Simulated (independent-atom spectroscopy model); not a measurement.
Calculated thin-foil intensities (RBEB ionisation, xraylib yields and rates) for an ideal detector. Only a fixed set of main lines is modelled (Kα, Kβ; from Sc Lℓ, Lη, Lα, Lβ1-4,6,15, Lγ1-3; from Gd Mα and Mβ, which are rough), and Siegbahn partners within 80 eV are merged at their weighted mean. Lines under 0.5 % are left out. Conditions: 200 keV beam, spectrum up to 20 keV.

Q: Every element of the compound shows at least one peak. Which elements are present, and in what ratio?

| energy (keV) | relative intensity |
| --- | --- |
| 0.525 | 100.0 |
| 1.582 | 2.0 |
| 1.649 | 0.76 |
| 1.806 | 51.0 |
| 1.872 | 21.9 |
| 1.943 | 3.0 |
| 4.453 | 3.6 |
| 4.929 | 1.1 |
| 5.031 | 92.3 |
| 5.489 | 40.7 |
| 5.497 | 6.1 |
| 5.593 | 9.3 |
| 5.660 | 0.83 |
| 5.851 | 15.1 |
| 6.327 | 6.8 |
| 6.610 | 3.6 |
| 14.142 | 29.8 |
| 15.832 | 4.7 |
| 16.085 | 0.61 |

In this model the signal per atom, relative to the largest, is 0.490 for the peak at 0.525, 1.00 for the peak at 1.806, 0.905 for the peak at 5.031.

A: SrPr₂O₄. Assignments: 0.525 O Kα1,2, 1.582 Sr Lℓ, 1.649 Sr Lη, 1.806 Sr Lα1,2, 1.872 Sr Lβ1, 1.943 Sr Lβ3,4, 4.453 Pr Lℓ, 4.929 Pr Lη, 5.031 Pr Lα1,2, 5.489 Pr Lβ1, 5.497 Pr Lβ4, 5.593 Pr Lβ3, 5.660 Pr Lβ6, 5.851 Pr Lβ2,15, 6.327 Pr Lγ1, 6.610 Pr Lγ2,3, 14.142 Sr Kα1,2, 15.832 Sr Kβ1,3, 16.085 Sr Kβ2. Intensity over signal per atom gives O 100.0/0.490 ≈ 200, Sr 51.0/1.00 ≈ 51, Pr 92.3/0.905 ≈ 100, in the ratio 4 : 1 : 2.
